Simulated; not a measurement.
SiO$_{2}$ in space group Fd-3m (No. 227; Si on 8a, O on 16c) at seven volumes, plane-wave PAW PBE, scaled uniformly. One row is withheld.

| V (Å³/atom) | P (GPa) | gap on the k-mesh (eV) |
|---|---|---|
| 15.746 | 16.49 | 5.63 |
| 16.265 | 10.15 | 5.57 |
| 16.784 | 4.70 | 5.49 |
| 17.303 | 0.01 | 5.37 |
| 17.822 | -4.03 | 5.22 |
| 18.342 | ? | ? |
| 18.861 | -10.49 | 4.80 |

Question: Fit the shown pressures and predict the withheld one.

Answer: P = (3/2)B₀(x^(7/2) − x^(5/2))[1 + (3/4)(B′ − 4)(x − 1)] with x = (V₀/V)^(2/3). Least squares on the six rows gives V₀ = 17.304 Å³/atom, B₀ = 145 GPa, B′ = 4.00. At V = 18.342, x = 0.9619 and P = -7.52 GPa. The run itself gave -7.51 GPa.

Question: Do the same for the gap.

Answer: A parabola in y = ln(V/V₀) gives E_g = 5.37 + (-4.7)y + (-21)y² eV; at y = 0.0583 that is 5.02 eV. The run gave 5.03 eV.

This is the idealised cell of β-cristobalite, with straight Si–O–Si links held by symmetry, computed with static nuclei. In the real high-temperature phase the links are bent and disordered, and only the average structure has this symmetry. The volume and the stiffness found here are those of the ideal cell, since the tetrahedra can't tilt; the real phase is denser and much softer. The cell that was scaled was first relaxed with PBE under the symmetry of its start; distortions that bend the links were not tried.

Potentials: the later of the program's two PAW sets.
